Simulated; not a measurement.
## LaO2F2: competing structures

Theory: DFT PBE, scalar-relativistic, plane waves, PAW. Settings: cutoff 420 eV, Γ-centred meshes spaced at most about 0.3 Å⁻¹, and about 0.25 Å⁻¹ or finer for metals (2π included), Gaussian smearing. No spin polarisation.

Energies over the elements count from the elements' standard structures at the same level (F₂, O₂ as molecules), with no fitted energy shifts.

These are static total energies at zero pressure. Only the structures computed here compete, so a lower one can exist. No dispersion correction is applied, so the spacing and binding between layers, chains or molecules are poorly described (Cmmm, P-3m1), and this can change margins and order among such cells. In P-6m2, I4/mmm at 13.2 Å³/atom, Cmmm, P-3m1, I4/mmm at 13.5 Å³/atom an odd number of electrons in the primitive cell allows no gap without spin; a larger cell or a magnetic state could open one. A magnetic state wasn't ruled out in cells without spin, among them P-6m2, I4/mmm at 13.2 Å³/atom, Cmmm, P-3m1, I4/mmm at 13.5 Å³/atom.

Invented guesses were relaxed alike, and ends that match in structure were merged. ΔE counts from the first row. Coordination counts F or O atoms around La (for each partner element, those within 1.25 times its shortest distance or 1.15 times the sum of covalent radii, where it is the nearest in units of that sum or under 1.3; a plus sign parts groups by distance over the sum of covalent radii). The ends were matched against large subsets of the Crystallography Open Database and the Materials Project, so a missing match doesn't prove that a structure is unreported.

```tsv
#	reached from	type and space group	atoms	Å³/atom	coordination	ΔE (meV/atom)	gap on mesh (eV)	in databases
1	Eu2ZnSb2 type (P-6m2)	P-6m2 (No. 187)	5	16.0	La 11	0	0.00	no match
2	MgSc2Ga2 type (P4/mbm)	P4/mbm (No. 127)	10	12.9	La 4+8	278	0.00	no match
3	YbCo2Si2 type (I4/mmm)	I4/mmm (No. 139)	5	13.2	La 2+8	341	0.00	no match
4	La2CdNi2 type (Cmmm)	Cmmm (No. 65)	5	21.0	La 2+8	568	0.00	no match
5	SmAl2Si2 type (P-3m1)	P-3m1 (No. 164)	5	17.3	La 12	1110	0.00	no match
6	YSi2Ni2 type (I4/mmm)	I4/mmm (No. 139)	5	13.5	La 2+8	1147	0.00	no match
```

The lowest: Space group P-6m2 (No. 187), hexagonal, a = 4.444 Å, c = 4.681 Å. Around La lie 2 F at 2.34 Å, 3 F at 2.57 Å and 6 O at 2.65 Å; O is surrounded by 1 O at 1.35 Å, 3 La at 2.65 Å and 3 F at 2.65 Å; around F on its first site lie 2 La at 2.34 Å; F on its second site has 3 La at 2.57 Å and 6 O at 2.65 Å. Its energy over the elements is −2.56 eV/atom. A negative formation energy is needed for stability but isn't enough: competing phases decide. An observed structure of this formula, if there is one, may be missing.

```cif
data_structure
_symmetry_space_group_name_H-M 'P-6m2'
_symmetry_Int_Tables_number 187
_cell_length_a 4.4438
_cell_length_b 4.4438
_cell_length_c 4.6814
_cell_angle_alpha 90.000
_cell_angle_beta 90.000
_cell_angle_gamma 120.000
_cell_volume 80.06
loop_
_atom_site_label
_atom_site_type_symbol
_atom_site_symmetry_multiplicity
_atom_site_Wyckoff_symbol
_atom_site_fract_x
_atom_site_fract_y
_atom_site_fract_z
_atom_site_occupancy
La1 La 1 b 0.00000 0.00000 0.50000 1
O1 O 2 i 0.66667 0.33333 0.35560 1
F1 F 1 a 0.00000 0.00000 0.00000 1
F2 F 1 d 0.33333 0.66667 0.50000 1
```

The second: Space group P4/mbm (No. 127), tetragonal, a = 5.841 Å, c = 3.773 Å. La is surrounded by 4 O at 2.50 Å and 8 F at 2.80 Å; O is surrounded by 1 O at 1.30 Å, 2 F at 2.47 Å, 2 La at 2.50 Å and 4 F at 2.75 Å; F has 2 O at 2.47 Å, 4 O at 2.75 Å, 4 La at 2.80 Å and 4 F at 2.93 Å. Counting F or O atoms around La, the first has La 11 and the second has La 4+8. The first and the second both hold O–O pairs. Cells relaxed within their symmetry can be saddle points.

Space group P4/mbm (No. 127). a = 5.841 Å, b = 5.841 Å, c = 3.773 Å, α = 90.00°, β = 90.00°, γ = 90.00°
```json
{"atom": "La", "site": "2a", "symmetry": "4/m..", "x": "0.0000", "y": "0.0000", "z": "0.0000"}
{"atom": "O", "site": "4g", "symmetry": "m.2m", "x": "0.4211", "y": "0.9211", "z": "0.0000"}
{"atom": "F", "site": "4h", "symmetry": "m.2m", "x": "0.2287", "y": "0.7287", "z": "0.5000"}
```

Some structure types and database cells were kept out of the candidates from the start, so a known form may be missing.
